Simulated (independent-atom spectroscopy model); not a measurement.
Angle-resolved photoemission from 6.9 nm MgO on InP

Model calculation of the angle-resolved photoelectron peak ratio of a uniform film on a substrate, with effective attenuation lengths from TPP-2M inelastic mean free paths (nominal band gaps) corrected for elastic scattering by the single-scattering albedo, Dirac-Hartree-Slater cross sections, magic-angle geometry in the dipole approximation. Angles are from the surface normal. Film MgO (3.46 g/cm³) on InP (4.81 g/cm³), photon energy 1486.7 eV, peaks Mg 1s (film) and In 3d5/2 (substrate).

Attenuation lengths: 0.553 nm for the film peak in the film, 2.22 nm for the substrate peak in the film and 1.98 nm in the substrate.

The ratio is R = R∞·[1 − exp(−d/(L_f cos θ))]/exp(−d/(L_s cos θ)), with L_f and L_s the first two lengths and R∞ = 0.6356 the ratio of the bulk signals, which holds the third.

```tsv
emission angle (°)	film/substrate ratio
0	14.3
10	15.0
20	17.5
30	23.2
40	37.1
45	52.0
50	80.8
55	145
```
